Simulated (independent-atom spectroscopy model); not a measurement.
# Angle-resolved photoemission from 1.3 nm Fe on Si

Calculated: angle-resolved photoelectron peak ratio of a uniform film on a substrate, with effective attenuation lengths from TPP-2M inelastic mean free paths (nominal band gaps) corrected for elastic scattering by the single-scattering albedo, Dirac-Hartree-Slater cross sections, magic-angle geometry in the dipole approximation. Angles are from the surface normal. Film Fe (7.85 g/cm³) on Si (2.33 g/cm³), photon energy 1253.6 eV, peaks Fe 2p3/2 (film) and Si 2s (substrate).

Attenuation lengths: 0.777 nm for the film peak in the film, 1.40 nm for the substrate peak in the film and 2.33 nm in the substrate.

The ratio is R = R∞·[1 − exp(−d/(L_f cos θ))]/exp(−d/(L_s cos θ)), with L_f and L_s the first two lengths and R∞ = 6.708 the ratio of the bulk signals, which holds the third.

```
emission angle (°)  film/substrate ratio
                 0                  13.8
                10                  14.0
                20                  14.9
                30                  16.7
                40                  19.9
                45                  22.5
                50                  26.2
                55                  31.9
```
